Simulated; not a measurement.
Notes on YbBi

```xyz
2
Lattice="3.9526 0.0000 0.0000 0.0000 3.9526 0.0000 0.0000 0.0000 3.9526" Properties=species:S:1:pos:R:3 pbc="T T T"
Yb    1.9763    1.9763    1.9763
Bi    0.0000    0.0000    0.0000
```

Method: PBE, no spin polarisation; PAW, plane waves to 420 eV, 6×6×6 Γ-centred mesh, fermi-dirac occupations (width 0.0421 eV), atoms fixed.

Problem. Are the atoms at rest?

Solution. The forces vanish by the symmetry of the sites.

Problem. Is there a gap?

Solution. It is a metal, with about 3.2 states/eV a cell as the mean within 0.25 eV of the Fermi level, mostly Yb f (56 %), Bi p (26 %) and Yb d (15 %).

Problem. Is it stable against the elements?

Solution. -0.66 eV an atom against the elements' usual phases (free molecules for gases, crystals otherwise, with no correction for O₂ or N₂), so it is bound against them; other compounds may still compete. Relaxing would lower it.

Problem. What do density and ELF say about some of the short contacts?

Solution. Yb–Bi at 3.42 Å: least valence density 0.12 e/Å³ and ELF 0.15 there. Yb–Yb at 3.95 Å: least valence density 0.05 e/Å³ and ELF 0.11 there. Bi–Bi at 3.95 Å: least valence density 0.10 e/Å³ and ELF 0.24 there. Both are smooth PAW fields, read partly inside the augmentation spheres.

Problem. Which element gives electrons and which takes them?

Solution. Bader charges in e: Yb +1.23, Bi -1.23. In the mean Yb gives up most and Bi takes most.

Origin: a known structure type with other elements, at an estimated volume, so it need not be a known compound. Caveats: no spin polarisation, so a magnetic state may lie lower; f levels without a U or exact exchange are poorly placed.

Cost: the run behind this (2 atoms in its input) took 7.8 s (wall time) on one thread (processor not recorded). The program was a development build.
